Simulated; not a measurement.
input.yaml

```yaml
crystal:
  lattice:
    - [2.9234970507, -0.0686214573, 0.0]
    - [-0.0686214573, 2.9234970507, 0.0]
    - [0.0, 0.0, 10.2021008605]
  atoms:
    - { symbol: Ti, position: [0.5, 0.5, 0.1763666941] }
    - { symbol: Ti, position: [0.0, 0.0, 0.6510432075] }
    - { symbol: Ti, position: [0.0, 0.0, 0.3431897006] }
    - { symbol: Ti, position: [0.5, 0.5, 0.8151562867] }
    - { symbol: Cu, position: [0.5, 0.5, 0.5046813631] }
    - { symbol: Ag, position: [0.0, 0.0, 0.0095627479] }
basis:
  ecutwfc: 420
kpoints:
  mp_grid: { grid: [10, 10, 4] }
hamiltonian:
  xc: pbe
scf:
  occupations: { method: gaussian, width: 0.1 }
output:
  forces: true
  stress: true
  eigenvalues: true
```

It can be run as
```bash
dft run input.yaml --threads 1 --pin off --backend cpu --events-out ev --progress --plain --runs-dir out  # memory cap (--max-ram) not shown
```

The calculation used DFT PBE, scalar-relativistic, plane waves, PAW.

Abridged output (iterations and final results):

```
SCF iter   1: F=—  HF=-24214.194553 eV  |F-HF|=—  |Δ(HF+E_count)|=         —  Δρ=1.14e-2  dr2=7.16e-1  ethr=1.77e-3  ⟨swp⟩=4.5  Hψ=14713  notcnv=0
SCF iter   2: F=—  HF=-24214.177669 eV  |F-HF|=—  |Δ(HF+E_count)|=   1.69e-2  Δρ=4.97e-3  dr2=2.20e-1  ethr=8.32e-4  ⟨swp⟩=1.0  Hψ=5580  notcnv=0
SCF iter   3: F=—  HF=-24214.170641 eV  |F-HF|=—  |Δ(HF+E_count)|=   7.03e-3  Δρ=3.76e-3  dr2=2.51e-2  ethr=2.56e-4  ⟨swp⟩=1.2  Hψ=4684  notcnv=0
SCF iter   4: F=—  HF=-24214.168491 eV  |F-HF|=—  |Δ(HF+E_count)|=   2.15e-3  Δρ=1.12e-3  dr2=1.95e-3  ethr=2.92e-5  ⟨swp⟩=2.0  Hψ=5388  notcnv=0
SCF iter   5: F=—  HF=-24214.168187 eV  |F-HF|=—  |Δ(HF+E_count)|=   3.04e-4  Δρ=1.97e-4  dr2=7.67e-5  ethr=2.27e-6  ⟨swp⟩=2.0  Hψ=6004  notcnv=0  defer=2
SCF iter   6: F=—  HF=-24214.168254 eV  |F-HF|=—  |Δ(HF+E_count)|=   6.68e-5  Δρ=6.03e-5  dr2=7.74e-6  ethr=8.92e-8  ⟨swp⟩=2.0  Hψ=8649  notcnv=0  defer=2
SCF iter   7: F=—  HF=-24214.168255 eV  |F-HF|=—  |Δ(HF+E_count)|=   1.87e-7  Δρ=2.97e-5  dr2=1.32e-6  ethr=9.00e-9  ⟨swp⟩=2.0  Hψ=5967  notcnv=0  defer=2
SCF iter   8: F=—  HF=-24214.168254 eV  |F-HF|=—  |Δ(HF+E_count)|=   3.88e-7  Δρ=7.59e-6  dr2=6.69e-8  ethr=1.16e-10  ⟨swp⟩=7.5  Hψ=21107  notcnv=0
SCF iter   9: F=-24214.168254 eV  HF=-24214.168254 eV  |F-HF|=1.03e-8  |Δ(HF+E_count)|=   2.48e-8  Δρ=3.69e-6  dr2=1.76e-8  ethr=7.78e-11  ⟨swp⟩=3.9  Hψ=13929  notcnv=0
SCF 1 converged in 9 iterations: F = -24214.168254 eV  dr2 = 1.76e-8
SCF converged after 9 iterations
Free energy (F): -24214.168254 eV
Harris-Foulkes:  -24214.168254 eV  (|F-HF|=1.03e-8)
Internal energy: -24214.151921 eV  (E = F + TS)
E sigma→0 (E₀):  -24214.160088 eV
Entropy (-TS):   -0.016333 eV (-2.722 meV/atom)
Fermi energy:    16.870315 eV
--- Per-component energies (eV) ---
  E_band       = -1102.641666
  E_kinetic    = 1932.897554
  E_local      = -9998.387351  (includes V_loc(G=0)·N_el)
  E_nonlocal   = 492.197479
  E_hartree    = 4427.161478
  E_xc         = -672.445756
  E_vxc        = -849.306690  (∫ρ·V_xc dr)
  E_paw        = -9748.248338  (= ΣΔE_a)
  E_vpaw       = -1534.372063  (= ΣTr[D̂ρ^β])
  E_aug_tail   = 0.001044  (compensation charges beyond the density's cutoff)
  E_ewald      = -10647.328031
  E_smearing   = -0.016333  (= −TS)
--- Forces (eV/Å), atoms counted from 1 ---
  atom   1  Ti     0.00000000     0.00000000     0.45658430
  atom   2  Ti     0.00000000     0.00000000    -0.25367512
  atom   3  Ti     0.00000000     0.00000000     0.43315962
  atom   4  Ti     0.00000000     0.00000000     0.84136109
  atom   5  Cu     0.00000000     0.00000000    -0.42928608
  atom   6  Ag     0.00000000     0.00000000    -1.04812626
--- Stress (GPa, compression-positive) ---
       18.172860       2.778656       0.000000
        2.778656      18.172860       0.000000
        0.000000       0.000000      22.505290
  P = ⅓ Tr σ = 19.6170 GPa (196.170 kbar)
--- Band table (eV; the first three rows and the last of 93) ---
  k-point 0: bands = ["-96.5786", "-76.2524", "-53.9888", "-53.9446", "-53.8558", "-39.9192", "-39.8874", "-39.7158", "-39.6997", "-39.6715", "-39.6384", "-39.5946", "-16.3540", "-16.2966", "-16.0987", "-16.0935", "-16.0062", "-16.0001", "-15.8650", "-15.7805", "-15.7374", "-15.7362", "-15.6941", "-15.6933", "9.1435", "9.8818", "10.0903", "10.7654", "11.6470", "11.7505", "11.7864", "12.2055", "12.3584", "12.4463", "13.3611", "13.4815", "13.5652", "13.6319", "15.0013", "15.3303", "15.8924", "16.5235", "17.3853", "17.4761", "17.6598", "17.8287", "18.0186", "18.2577", "18.9141", "19.0356", "19.1437", "19.2243"]
  k-point 1: bands = ["-96.5786", "-76.2524", "-53.9888", "-53.9446", "-53.8558", "-39.9200", "-39.8862", "-39.7172", "-39.6997", "-39.6715", "-39.6364", "-39.5956", "-16.3492", "-16.3027", "-16.0988", "-16.0933", "-16.0062", "-16.0001", "-15.8602", "-15.7841", "-15.7374", "-15.7362", "-15.6941", "-15.6933", "9.2343", "9.7652", "10.0904", "10.6087", "11.6470", "11.7864", "12.0959", "12.2062", "12.3574", "12.4793", "13.3611", "13.4245", "13.4815", "13.5665", "15.0439", "15.2802", "15.8942", "16.4278", "17.4254", "17.5283", "17.6282", "17.8685", "17.9096", "18.1701", "18.9277", "19.0058", "19.2243", "19.3628"]
  k-point 2: bands = ["-96.5786", "-76.2524", "-53.9888", "-53.9446", "-53.8558", "-39.9207", "-39.8851", "-39.7186", "-39.6997", "-39.6715", "-39.6343", "-39.5967", "-16.3427", "-16.3104", "-16.0989", "-16.0932", "-16.0062", "-16.0001", "-15.8549", "-15.7882", "-15.7374", "-15.7362", "-15.6941", "-15.6933", "9.4512", "9.5121", "10.0905", "10.5162", "11.6470", "11.7865", "12.2052", "12.3293", "12.3565", "12.8859", "12.9030", "13.3611", "13.4815", "13.5662", "15.1262", "15.1905", "15.8964", "16.3438", "17.4878", "17.5742", "17.6300", "17.7592", "17.9448", "18.0533", "18.9437", "18.9850", "19.2711", "19.5724"]
  k-point 92: bands = ["-96.5775", "-76.2428", "-53.9981", "-53.9550", "-53.8538", "-39.7641", "-39.7437", "-39.7435", "-39.7364", "-39.6741", "-39.6602", "-39.6119", "-16.4664", "-16.4610", "-16.4331", "-16.4268", "-16.0735", "-16.0577", "-15.9767", "-15.9677", "-15.9532", "-15.9215", "-15.9078", "-15.8863", "9.9791", "10.6342", "10.6469", "11.3082", "12.2856", "12.5909", "12.7963", "12.8330", "12.9390", "13.9878", "14.4617", "14.5512", "14.9622", "15.0690", "15.1641", "15.2867", "15.3019", "15.4994", "16.7827", "17.1073", "17.2780", "17.6567", "18.8905", "19.3942", "19.6177", "20.1768", "20.4643", "20.4762"]
```

The calculation finished and met its thresholds.

Timing: the PBE single point behind this (6 atoms in its input) took 36 s (wall time) on one thread (processor not recorded). The program was a development build.
